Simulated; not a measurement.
NaNbO3 (cubic perovskite, Pm-3m) under volume change, PBE in a plane-wave PAW code, scaled uniformly.

```csv
V (Å³/atom),E − E(relaxed) (meV/atom),P (GPa)
11.441,68.4,21.08
11.818,28.7,12.88
12.196,6.8,5.92
12.573,0.0,0.00
12.950,…,…
13.327,…,…
13.704,49.4,-12.92
```

Problem. Complete the blanks.

Solution. 
- 13.327, E − E(relaxed) (meV/atom): 23.1
- 13.327, P (GPa): -9.30
- 12.950, E − E(relaxed) (meV/atom): 6.1
- 12.950, P (GPa): -5.03

Problem. What does a third-order Birch–Murnaghan fit give for V₀, B₀ and B′?

Solution. V₀ = 12.57 Å³/atom, B₀ = 181 GPa, B′ = 4.4.

This is a known high-temperature phase of the composition, computed here at zero pressure and temperature. The cell was relaxed with PBE under the symmetry of its start. At this level the phase is dynamically unstable (imaginary phonons). The run is not spin-polarised.

Potentials: the later of the program's two PAW sets.
